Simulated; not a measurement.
AlSn2Sb:
```xyz
4
Lattice="2.2674 1.3091 7.3419 -2.2674 1.3091 7.3419 0.0000 -2.6182 7.3419" Properties=species:S:1:pos:R:3 pbc="T T T"
Al     0.0000     0.0000    21.8431
Sb     0.0000     0.0000     2.5586
Sn     0.0000     0.0000    11.1554
Sn     0.0000     0.0000    14.0014
```

This is the r²SCAN-relaxed structure.

All from the unnamed program at the r²SCAN level (PAW), unless another level is named. Give the electronic character.

metallic (no gap).

Predict the formation energy from the elements (no fitted shifts).

2.7 kJ/mol-atom.

Next, the density of states at the Fermi level?

0.10 states/eV per atom (mean over ±0.08 eV).

Space group R3m. The start of the workflow was typed in or built on a structure type; neither database checked (COD, Materials Project) lists it. Whether it is the stable phase at ambient conditions was not checked. Symmetry was held in the r²SCAN relaxation; its stability against distortions is not shown here. The volume moved by 33 % from the start of the relaxation. The references are the lowest solids computed at this level, not always the standard phases. Spin–orbit coupling is left out wherever it is not named.

Potentials: the earlier of the program's two PAW sets. The files were generated under PBE; for other functionals the program regenerates the frozen cores, and for LDA and PBEsol the local potential too.
